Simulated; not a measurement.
An input:

Input:
```yaml
crystal:
  lattice:
    - [0.0, 2.9791410329, 2.9791410329]
    - [2.9791410329, 0.0, 2.9791410329]
    - [2.9791410329, 2.9791410329, 0.0]
  atoms:
    - { symbol: Ca, position: [0.0, 0.0, 0.0] }
    - { symbol: Se, position: [0.5, 0.5, 0.5] }
kpoints:
  mp_grid: { grid: [8, 8, 8] }
  band_path:
    path:
      - [[0.0, 0.0, 0.0], [0.5, 0.0, 0.5], [0.625, 0.25, 0.625]]  # Γ-X-U
      - [[0.375, 0.375, 0.75], [0.0, 0.0, 0.0], [0.5, 0.5, 0.5], [0.5, 0.25, 0.75], [0.5, 0.0, 0.5]]  # K-Γ-L-W-X
      - [VBM, CBM]
    npoints: 18
basis: { xc_grid: 2 }
hamiltonian:
  xc: pbe
  pseudopotentials: { kind: paw }
scf:
  n_extra_bands: 8
  convergence: { dr2_threshold: 0.0000000001 }
  occupations: { method: fixed }
checkpoint: { write: static.run }
output:
  forces: true
  stress: true
  eigenvalues: true
  cutoff_correction: 700 eV
  dos:
    e_range: [-15.0, 12.0]
    de: 0.05
    nscf_kmesh: { grid: [12, 12, 12] }
    projected: { site_lists: { cell: [Ca, Se] } }
```

How many symmetry operations and irreducible k-points will the run report?

48 operations, 29 of 512 k-points.

With a cutoff of 420 eV, how many plane waves at Γ?

1037.

It took around 5 core-seconds (rough) on shared server cores.

Space group Fm-3m (rock salt). The cell was relaxed with PBE under the symmetry of its start.

Potentials: the later of the program's two PAW sets.

The program is a plane-wave DFT code.
